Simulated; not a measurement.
## Li₃Au: stiffness from a series of strains

```xyz
4
Lattice="0.0000 3.1510 3.1510 3.1510 0.0000 3.1510 3.1510 3.1510 0.0000" Properties=species:S:1:pos:R:3 pbc="T T T"
Li    1.5755    1.5755    1.5755
Li    4.7265    4.7265    4.7265
Li    3.1510    3.1510    3.1510
Au    0.0000    0.0000    0.0000
```

Atoms are numbered in the order listed.

Conventional cell: a = 6.302 Å, b = 6.302 Å, c = 6.302 Å, α = 90.00°, β = 90.00°, γ = 90.00°. Li (atom 1) has 4 Li at 2.73 Å and 4 Au at 2.73 Å as nearest neighbours. Li (atom 3) is surrounded by 8 Li at 2.73 Å. Au (atom 4) has 8 Li at 2.73 Å as nearest neighbours.

The cell is COD entry 1510223, as deposited and not checked against the literature; nothing was relaxed.

Spin–orbit coupling is left out, though it moves levels of the heavy atoms by tenths of an eV or more.

The calculation used an electronic-structure code, DFT, PBEsol, all-electron LAPW, scalar-relativistic.

The runs use a Γ-centred 10×10×10 k mesh, Fermi–Dirac smearing of 0.03 eV, basis error target 1 meV/atom, no spin polarisation.

The strain is applied along the Cartesian axes of the cell as listed (the other components stay zero). Fractional coordinates are held (clamped ions).

σ is the change of stress from the unstrained cell, whose pressure is -1.37 GPa (positive in compression); in σ tension is positive, so slopes are stress–strain coefficients at that pressure. In a metal the k mesh adds noise.

Only quantities that a quadratic follows smoothly over the whole series are listed; rougher ones are left out.

```tsv
εzz	σzz (GPa)	σxx (GPa)
-0.0200	-0.74	-0.62
0.0000	0.00	0.00
0.0100	0.33	0.29
0.0200	0.65	0.56
```

Question: Fit the series and read off the stiffness at zero strain.

Answer: Least-squares fits y = p0 + p1 x + p2 x² to the rows give σzz (GPa): p1 = 34.7, p2 = -110; σxx (GPa): p1 = 29.5, p2 = -77. So C11 = 35 GPa and C12 = 30 GPa, which gives B = (C11 + 2 C12)/3 = 32 GPa.

Question: One run, at εzz = -0.0100, is withheld. Predict its row.

Answer: The fits give -0.36, -0.30; the run gave -0.36, -0.30.

Cost: 5 timed runs behind this (inputs of 4 atoms) took 28 to 33 s of wall time each (median 30 s), on one thread of Arm Neoverse V1 or Arm Neoverse V2. Launch command: `dft run input.yaml --threads 1 --pin off --max-ram 4096MiB --backend cpu --events-out ev --progress --plain --runs-dir out`. The hosts were shared with other jobs. The program was a development build.
